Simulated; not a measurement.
An input:

Input:
```yaml
crystal:
  lattice:
    - [2.839511778, 0.0, 0.0]
    - [-1.419755889, 2.4590893341, 0.0]
    - [0.0, 0.0, 4.6714849325]
  atoms:
    - { symbol: Al, position: [0.6666666667, 0.3333333333, 0.75] }
    - { symbol: Al, position: [0.3333333333, 0.6666666667, 0.25] }
kpoints:
  mp_grid: { grid: [16, 16, 9] }
  band_path:
    path:
      - [[0.0, 0.0, 0.0], [0.5, 0.0, 0.0], [0.3333333333, 0.3333333333, 0.0], [0.0, 0.0, 0.0], [0.0, 0.0, 0.5], [0.5, 0.0, 0.5], [0.3333333333, 0.3333333333, 0.5], [0.0, 0.0, 0.5]]  # Γ-M-K-Γ-A-L-H-A
      - [[0.5, 0.0, 0.5], [0.5, 0.0, 0.0]]  # L-M
      - [[0.3333333333, 0.3333333333, 0.5], [0.3333333333, 0.3333333333, 0.0]]  # H-K
    npoints: 12
basis: { xc_grid: 2 }
hamiltonian:
  xc: pbesol
  pseudopotentials: { kind: paw }
scf:
  n_extra_bands: 8
  convergence: { dr2_threshold: 0.0000000001 }
  occupations: { method: gaussian, width: 0.1 }
checkpoint: { write: metal.run }
output:
  forces: true
  stress: true
  eigenvalues: true
  cutoff_correction: 700 eV
  dos:
    e_range: [-15.0, 12.0]
    de: 0.05
    nscf_kmesh: { grid: [25, 25, 13] }
    projected: { site_lists: { cell: [Al] } }
```

Question: How many symmetry operations and irreducible k-points will the run report?

Answer: 24 operations, 150 of 2304 k-points.

Question: With a cutoff of 420 eV, how many plane waves at Γ?

Answer: 627.

It took around 11 core-seconds (rough) on shared server cores.

Space group P6_3/mmc (hcp (Mg type)). The first step of the workflow began from a Materials Project structure, measured or hypothetical; the Crystallography Open Database copy checked does not list it. It is not the phase usual at ambient conditions (space group No. 225). Symmetry was held in the PBEsol relaxation; its stability against distortions is not shown here.

Potentials: the later of the program's two PAW sets.

The program is a plane-wave DFT code.
